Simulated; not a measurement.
Name crystals whose computed values (plane-wave PAW PBEsol) fall in these windows: highest Γ mode, no LO–TO term (cm⁻¹) 390 to 520; B₀ by P(V) fit (GPa) 120 to 150.



| crystal | highest Γ mode, no LO–TO term (cm⁻¹) | B₀ by P(V) fit (GPa) |
|---|---|---|
| TiSi2, Cmcm (Ti on 4c, Si on 4c, Si on 4c) | 465 | 137 |
| Si2Ni, P-3m1 (Ni on 1a, Si on 2d) | 423 | 137 |
Others may fit too.

Typed or built starts, not in the databases checked: Si2Ni, P-3m1 (Ni on 1a, Si on 2d). Not the usual ambient phase: TiSi2, Cmcm (the metastable C49 form; the stable one is C54, Fddd); Si2Ni, P-3m1 (Ni on 1a, Si on 2d). Began spin-polarised and lost the moments: Si2Ni, P-3m1 (Ni on 1a, Si on 2d). All cells were relaxed under the symmetry of their starts (and spin orders); stability against distortions was not tested throughout. Named crystals with no word on spin ran without spin polarisation.

Potentials: the earlier of the program's two PAW sets. The files were generated under PBE; for other functionals the program regenerates the frozen cores, and for LDA and PBEsol the local potential too.
